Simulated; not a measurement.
MoP (WC type, space group P-6m2)

```
MoP
1.0
    3.19089     0.00000     0.00000
   -1.59545     2.76339     0.00000
    0.00000     0.00000     3.15703
Mo P
1 1
Direct
  0.00000   0.00000   0.00000
  0.66667   0.33333   0.50000
```

The atoms are displaced by Q × the pattern below (from a DFPT mode at Γ, largest move 1; Q in Å), at fixed cell.

```csv
atom,x,y,z
Mo1,0.000,0.000,-0.323
P2,0.000,0.000,1.000
```

The numbers are results of LDA (plane waves to 420 eV, PAW, scalar-relativistic), not measurements. k mesh 17×17×15 (Γ-centred), Fermi-Dirac smearing 0.05 eV. Energies are smeared free energies. Stress and pressure are positive under compression. With partly filled bands, energies and forces of such displacements shift with the k mesh and the smearing. MoP is run without spin polarisation. MoP was relaxed with its symmetry unable to fall. The zero of ΔE is the undisplaced structure.

```tsv
Q (Å)	ΔE (meV/cell)	−dE/dQ from forces (eV/Å)	P (GPa)
-0.100	128	2.548	2.5
-0.083	89	2.133	1.7
-0.067	57	1.714	1.1
-0.050	32	1.291	0.6
-0.033	14	0.863	0.3
-0.017	4	0.432	0.1
0.000	0	0.000	0.0
0.017	4	-0.432	0.1
0.033	14	-0.863	0.3
0.050	32	-1.291	0.6
0.067	57	-1.714	1.1
0.083	89	-2.134	1.7
0.100	128	-2.548	2.5
```

Derived quantities:

* **Energy at Q = 0.100 Å**: 128 meV/cell
* **Space group of the distorted cell**: P3m1 (No. 156), lowered from P-6m2
* **Symmetry of the curve**: even: the same for both signs
* **Shape of the curve**: a single well with its minimum at or next to zero displacement
* **Harmonic wavenumber from the curvature (finite differences)**: 415 cm⁻¹
* **Wavenumber by perturbation theory (DFPT, on another k mesh)**: 416 cm⁻¹

The 13 points together took roughly 3 core-minutes.

(For displaced atoms, the force is minus the slope of the energy, and its curvature is a force constant, which sets phonon frequencies.)
